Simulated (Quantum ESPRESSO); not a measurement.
# SiPF3O3: finding a planted mistake in a log

Simulated, not a measurement. The program is pw.x of Quantum ESPRESSO 7.5 (plane-wave density functional theory). The cell is made up: 8 atoms on a quartz lattice with one site empty, with randomly drawn elements, strain and displacements, not relaxed. PseudoDojo standard norm-conserving files (v0.5 for PBE, v0.4.1 for LDA and PBEsol) set the functional; there is no spin polarisation, spin-orbit coupling or dispersion term, and the masses in the input are unused placeholders.

Intended input:

```
&control calculation='scf', pseudo_dir='./dojo.nc.sr.pbe.v0_5.standard.upf', outdir='./o', disk_io='medium', tprnfor=.true., tstress=.true. /
&system ibrav=0, nat=8, ntyp=4, nbnd=30, ecutwfc=84.00895049, nosym=.true., tot_charge=0,
 occupations='smearing', smearing='fd', degauss=0.0018374661
/
&electrons conv_thr=7.350e-09, electron_maxstep=60, /
ATOMIC_SPECIES
F 1.0 F.upf
O 1.0 O.upf
P 1.0 P.upf
Si 1.0 Si.upf
CELL_PARAMETERS angstrom
4.9822 0.0 0.0
-2.4911 4.3147 0.0
0.0 0.0 5.4988
ATOMIC_POSITIONS angstrom
Si 2.3211 -0.0048 3.7245
P -1.272 1.902 1.8343
F 1.5577 0.9724 4.4551
O 3.4289 0.5886 2.5748
F 2.8716 2.4127 0.6671
F 0.1538 1.8008 1.1693
O -1.0685 3.096 3.0513
O 0.8544 3.6034 4.7685
K_POINTS automatic
5 5 4 1 1 1
```

The log is shortened where brackets say so; the opening notice, blank lines, dates and the lines on written files are dropped, and the path of the files is cut. It prints rydbergs, bohrs and kilobars, and counts compression as positive stress. Where no state is partly filled, the Fermi energy that it prints is only some level between the filled and the empty states on the mesh, and need not lie in the true gap.

Log of the intended run:

```
     Program PWSCF v.7.5
     Parallel version (MPI & OpenMP), running on       1 processor cores
     Number of MPI processes:                 1
     Threads/MPI process:                     1
     [start-up lines left out]
     bravais-lattice index     =            0
     lattice parameter (alat)  =       9.4150  a.u.
     unit-cell volume          =     797.6939 (a.u.)^3
     number of atoms/cell      =            8
     number of atomic types    =            4
     number of electrons       =        48.00
     number of Kohn-Sham states=           30
     kinetic-energy cutoff     =      84.0090  Ry
     charge density cutoff     =     336.0358  Ry
     scf convergence threshold =      7.3E-09
     mixing beta               =       0.7000
     number of iterations used =            8  plain     mixing
     Exchange-correlation= PBE
                           (   1   4   3   4   0   0   0)
     [axes and pseudopotential details left out]
   Cartesian axes
     site n.     atom                  positions (alat units)
         1        Si     tau(   1) = (   0.4658785  -0.0009634   0.7475613  )
         2        P      tau(   2) = (  -0.2553089   0.3817591   0.3681707  )
         3        F      tau(   3) = (   0.3126530   0.1951748   0.8942034  )
         4        O      tau(   4) = (   0.6882301   0.1181406   0.5167998  )
         5        F      tau(   5) = (   0.5763719   0.4842640   0.1338967  )
         6        F      tau(   6) = (   0.0308699   0.3614468   0.2346955  )
         7        O      tau(   7) = (  -0.2144635   0.6214122   0.6124403  )
         8        O      tau(   8) = (   0.1714905   0.7232548   0.9571073  )
     number of k points=    50  Fermi-Dirac smearing, width (Ry)=  0.0018
                       cart. coord. in units 2pi/alat
        k(    1) = (   0.1000000   0.1732056   0.1132565), wk =   0.0400000
        k(    2) = (   0.1000000   0.1732056   0.3397696), wk =   0.0400000
     [further k points left out]
     Dense  grid:    83101 G-vectors     FFT dimensions: (  60,  60,  64)
     Estimated max dynamical RAM per process >     105.87 MB
     Initial potential from superposition of free atoms
     starting charge      47.9992, renormalised to      48.0000
     Starting wfcs are   32 randomized atomic wfcs
     total cpu time spent up to now is       14.7 secs
     per-process dynamical memory:    81.7 Mb
     Self-consistent Calculation
     iteration #  1     ecut=    84.01 Ry     beta= 0.70
     Davidson diagonalization with overlap
     ethr =  1.00E-02,  avg # of iterations =  3.0
     total cpu time spent up to now is       55.0 secs
     total energy              =    -268.74765973 Ry
     estimated scf accuracy    <       2.05603453 Ry
     iteration #  2     ecut=    84.01 Ry     beta= 0.70
     Davidson diagonalization with overlap
     ethr =  4.28E-03,  avg # of iterations =  3.5
     total cpu time spent up to now is       94.4 secs
     total energy              =    -267.20965813 Ry
     estimated scf accuracy    <      11.30683100 Ry
     [iterations 3 to 12 left out]
     iteration # 13     ecut=    84.01 Ry     beta= 0.70
     Davidson diagonalization with overlap
     ethr =  2.07E-10,  avg # of iterations =  4.2
     total cpu time spent up to now is      506.8 secs
     total energy              =    -269.68233725 Ry
     estimated scf accuracy    <       0.00000018 Ry
     iteration # 14     ecut=    84.01 Ry     beta= 0.70
     Davidson diagonalization with overlap
     ethr =  2.07E-10,  avg # of iterations =  2.1
     total cpu time spent up to now is      540.0 secs
     End of self-consistent calculation
     [lines on levels left out]
     the Fermi energy is     3.7079 ev
!    total energy              =    -269.68233727 Ry
     estimated scf accuracy    <          4.3E-09 Ry
     smearing contrib. (-TS)   =      -0.00000000 Ry
     internal energy E=F+TS    =    -269.68233727 Ry
     The total energy is F=E-TS. E is the sum of the following terms:
     one-electron contribution =    -156.74646152 Ry
     hartree contribution      =     101.33238618 Ry
     xc contribution           =     -65.76837469 Ry
     ewald contribution        =    -148.49988724 Ry
     convergence has been achieved in  14 iterations
     Forces acting on atoms (cartesian axes, Ry/au):
     atom    1 type  4   force =     0.28017904   -0.30213936    0.05619591
     atom    2 type  3   force =     0.12596819    0.12106605    0.10039838
     atom    3 type  1   force =    -0.19080965    0.21153509    0.08044888
     atom    4 type  2   force =    -0.02221692    0.05995572   -0.07460935
     atom    5 type  1   force =    -0.00898456   -0.00620637    0.02318759
     atom    6 type  1   force =    -0.06115815   -0.01490841    0.03822685
     atom    7 type  2   force =    -0.07151894   -0.11683134   -0.16178564
     atom    8 type  2   force =    -0.05145901    0.04752862   -0.06206262
     Total force =     0.608779     Total SCF correction =     0.000204
     Computing stress (Cartesian axis) and pressure
          total   stress  (Ry/bohr**3)                   (kbar)     P=        2.14
   0.00018617  -0.00035087  -0.00035516           27.39      -51.62      -52.25
  -0.00035087   0.00017875   0.00000560          -51.62       26.29        0.82
  -0.00035516   0.00000560  -0.00032129          -52.25        0.82      -47.26
     init_run     :     14.06s CPU     14.54s WALL (       1 calls)
     electrons    :    517.62s CPU    525.31s WALL (       1 calls)
     forces       :      6.83s CPU      6.95s WALL (       1 calls)
     stress       :     29.24s CPU     29.39s WALL (       1 calls)
     [timing details left out]
     PWSCF        :   9m28.20s CPU   9m37.17s WALL
     JOB DONE.
```

A second run was made from an input with one planted mistake. Its log:

```
     Program PWSCF v.7.5
     Parallel version (MPI & OpenMP), running on       4 processor cores
     Number of MPI processes:                 4
     Threads/MPI process:                     1
     [start-up lines left out]
     bravais-lattice index     =            0
     lattice parameter (alat)  =       9.4150  a.u.
     unit-cell volume          =     797.6939 (a.u.)^3
     number of atoms/cell      =            8
     number of atomic types    =            4
     number of electrons       =        48.00
     number of Kohn-Sham states=           30
     kinetic-energy cutoff     =      84.0090  Ry
     charge density cutoff     =     336.0358  Ry
     scf convergence threshold =      7.3E-09
     mixing beta               =       0.7000
     number of iterations used =            8  plain     mixing
     Exchange-correlation= PBE
                           (   1   4   3   4   0   0   0)
     [axes and pseudopotential details left out]
   Cartesian axes
     site n.     atom                  positions (alat units)
         1        Si     tau(   1) = (   0.4658785  -0.0009634   0.7475613  )
         2        P      tau(   2) = (  -0.2553089   0.3817591   0.3681707  )
         3        F      tau(   3) = (   0.3126530   0.1951748   0.8942034  )
         4        F      tau(   4) = (   0.6882301   0.1181406   0.5167998  )
         5        F      tau(   5) = (   0.5763719   0.4842640   0.1338967  )
         6        O      tau(   6) = (   0.0308699   0.3614468   0.2346955  )
         7        O      tau(   7) = (  -0.2144635   0.6214122   0.6124403  )
         8        O      tau(   8) = (   0.1714905   0.7232548   0.9571073  )
     number of k points=    50  Fermi-Dirac smearing, width (Ry)=  0.0018
                       cart. coord. in units 2pi/alat
        k(    1) = (   0.1000000   0.1732056   0.1132565), wk =   0.0400000
        k(    2) = (   0.1000000   0.1732056   0.3397696), wk =   0.0400000
     [further k points left out]
     Dense  grid:    83101 G-vectors     FFT dimensions: (  60,  60,  64)
     Estimated max dynamical RAM per process >     167.59 MB
     Estimated total dynamical RAM >     609.50 MB
     Initial potential from superposition of free atoms
     starting charge      47.9992, renormalised to      48.0000
     Starting wfcs are   32 randomized atomic wfcs
     total cpu time spent up to now is        9.2 secs
     per-process dynamical memory:   127.0 Mb
     Self-consistent Calculation
     iteration #  1     ecut=    84.01 Ry     beta= 0.70
     Davidson diagonalization with overlap
     ethr =  1.00E-02,  avg # of iterations =  3.2
     total cpu time spent up to now is       28.5 secs
     total energy              =    -268.21353585 Ry
     estimated scf accuracy    <       2.49644900 Ry
     iteration #  2     ecut=    84.01 Ry     beta= 0.70
     Davidson diagonalization with overlap
     ethr =  5.20E-03,  avg # of iterations =  3.0
     total cpu time spent up to now is       42.1 secs
     total energy              =    -266.73982093 Ry
     estimated scf accuracy    <      13.93614904 Ry
     [iterations 3 to 13 left out]
     iteration # 14     ecut=    84.01 Ry     beta= 0.70
     Davidson diagonalization with overlap
     ethr =  5.42E-10,  avg # of iterations =  2.0
     total cpu time spent up to now is      177.4 secs
     total energy              =    -269.40435485 Ry
     estimated scf accuracy    <       0.00000001 Ry
     iteration # 15     ecut=    84.01 Ry     beta= 0.70
     Davidson diagonalization with overlap
     ethr =  2.85E-11,  avg # of iterations =  3.0
     total cpu time spent up to now is      190.7 secs
     End of self-consistent calculation
     [lines on levels left out]
     the Fermi energy is     2.9560 ev
!    total energy              =    -269.40435485 Ry
     estimated scf accuracy    <          2.5E-10 Ry
     smearing contrib. (-TS)   =      -0.00000001 Ry
     internal energy E=F+TS    =    -269.40435485 Ry
     The total energy is F=E-TS. E is the sum of the following terms:
     one-electron contribution =    -157.51764965 Ry
     hartree contribution      =     101.41987308 Ry
     xc contribution           =     -65.67702613 Ry
     ewald contribution        =    -147.62955214 Ry
     convergence has been achieved in  15 iterations
     Forces acting on atoms (cartesian axes, Ry/au):
     atom    1 type  4   force =     0.16289236   -0.37789750    0.14778577
     atom    2 type  3   force =     0.41231980    0.31721975   -0.16641989
     atom    3 type  1   force =    -0.17381002    0.21522605    0.06365933
     atom    4 type  1   force =    -0.03950915   -0.08683390    0.00866433
     atom    5 type  1   force =    -0.07691638   -0.00525265    0.03078366
     atom    6 type  2   force =    -0.15400650   -0.03967732    0.11145256
     atom    7 type  2   force =    -0.09147047   -0.08852290   -0.09951414
     atom    8 type  2   force =    -0.03949964    0.06573849   -0.09641162
     Total force =     0.815575     Total SCF correction =     0.000022
     Computing stress (Cartesian axis) and pressure
          total   stress  (Ry/bohr**3)                   (kbar)     P=       43.54
   0.00010031  -0.00017554  -0.00047372           14.76      -25.82      -69.69
  -0.00017554   0.00072377  -0.00034922          -25.82      106.47      -51.37
  -0.00047372  -0.00034922   0.00006384          -69.69      -51.37        9.39
     init_run     :      6.62s CPU      7.05s WALL (       1 calls)
     electrons    :    179.96s CPU    181.61s WALL (       1 calls)
     forces       :      2.68s CPU      2.75s WALL (       1 calls)
     stress       :      6.16s CPU      6.17s WALL (       1 calls)
     [timing details left out]
     PWSCF        :   3m17.65s CPU   3m19.87s WALL
     JOB DONE.
```

Question: what was wrong in the second input?

Answer: two atoms have their elements exchanged. The input lines that differ, file-writing options aside:

```
- O 3.4289 0.5886 2.5748
+ F 3.4289 0.5886 2.5748
- F 0.1538 1.8008 1.1693
+ O 0.1538 1.8008 1.1693
```

```
                                            intended run  run with the mistake
                          free energy (eV)     -3669.215             -3665.433
                    smearing term -TS (eV)        0.0000                0.0000
                            pressure (GPa)          0.21                  4.35
            largest force component (eV/Å)         7.768                10.601
largest change of a force component (eV/Å)                               7.362
                                iterations            14                    15
```

For scale, a rerun of the intended cell at a cutoff of 1437 eV and k mesh 7 x 7 x 6 moved values by no more than 0.003 eV in energy, 0.02 GPa in stress and 0.002 eV/Å in force.